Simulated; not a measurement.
How far is this Ga2SbP3 from the hull?

Method: DFT PBE, scalar-relativistic, plane waves, PAW. Settings: cutoff 420 eV, Γ-centred meshes spaced at most about 0.3 Å⁻¹, and about 0.25 Å⁻¹ or finer for metals (2π included), Gaussian smearing. No spin polarisation.

Energies over the elements count from the elements' standard structures at the same level, with no fitted energy shifts. The references include black phosphorus.

Temperature and zero-point effects are left out. These runs have no spin–orbit coupling, which can matter for Sb. The reference form of P is held partly by dispersion forces, which this level lacks.

The competitors are the elements and 5 reference phases of this chemical system (from databases or known types: Ga3Sb, GaP, GaSb, GaSb3, SbP), relaxed at the same level; other known phases may be missing.

The candidate was reached from: Co3SiMo2 type (P6_3/mmc).

```cif
data_structure
_symmetry_space_group_name_H-M 'P 1'
_symmetry_Int_Tables_number 1
_cell_length_a 5.3459
_cell_length_b 5.3459
_cell_length_c 11.1364
_cell_angle_alpha 90.000
_cell_angle_beta 90.000
_cell_angle_gamma 120.000
_cell_volume 275.62
loop_
_atom_site_label
_atom_site_type_symbol
_atom_site_fract_x
_atom_site_fract_y
_atom_site_fract_z
_atom_site_occupancy
Ga1 Ga 0.66667 0.33333 0.02625 1
Ga2 Ga 0.33333 0.66667 0.97375 1
Ga3 Ga 0.33333 0.66667 0.52625 1
Ga4 Ga 0.66667 0.33333 0.47375 1
Sb1 Sb 0.00000 0.00000 0.00000 1
Sb2 Sb 0.00000 0.00000 0.50000 1
P1 P 0.19482 0.38963 0.75000 1
P2 P 0.61037 0.80518 0.75000 1
P3 P 0.19482 0.80518 0.75000 1
P4 P 0.80518 0.61037 0.25000 1
P5 P 0.38963 0.19482 0.25000 1
P6 P 0.80518 0.19482 0.25000 1
```

**Question.** Where does it stand against these competitors?

**Answer.** Not stable. Its formation energy is 0.245 eV/atom. The lowest competing mixture at this composition is this:

```json
{"phase": "Sb", "space group": "-", "source": "element", "share of atoms": "0.1667", "ΔE_f (eV/atom)": "-0.0015"}
{"phase": "P", "space group": "-", "source": "element", "share of atoms": "0.1667", "ΔE_f (eV/atom)": "-0.0005"}
{"phase": "GaP", "space group": "F-43m (No. 216)", "source": "Materials Project", "share of atoms": "0.6667", "ΔE_f (eV/atom)": "-0.432"}
```

The lowest database cells of Sb (-0.0015) and P (-0.0005) lie slightly below the reference, hence the non-zero entries.

The mixture lies at -0.288 eV/atom, and the candidate lies 0.53 eV/atom above it. The candidate matches no cell in the subsets of the Crystallography Open Database and the Materials Project at hand. The margin is far too high for a likely synthesis. It holds P–P units of three or more atoms (shortest 2.22 Å).
